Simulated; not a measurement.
Data:

MgGa$_{2}$O$_{4}$:
Space group Fd-3m, origin choice 1 (No. 227); a = 8.4495 Å, b = 8.4495 Å, c = 8.4495 Å, α = 90.00°, β = 90.00°, γ = 90.00°

```csv
atom,site,symmetry,x,y,z
Ga,16c,.-3m,0.1250,0.1250,0.1250
Mg,8b,-43m,0.5000,0.5000,0.5000
O,32e,.3m,0.3639,0.3639,0.3639
```
(The calculation used a cell of 14 atoms; values per cell refer to that cell.)

This is the PBE-relaxed structure.

All from plane-wave PAW PBE, unless another level is named. Give the bulk modulus (Birch–Murnaghan fit).

162 GPa.

Give the elastic constants (relaxed ions, GPa).

C11 = 220, C12 = 133, C44 = 109.

Next, the zero-point energy?

68.1 meV/atom.

Symmetry was held in the PBE relaxation.

Potentials: the later of the program's two PAW sets.
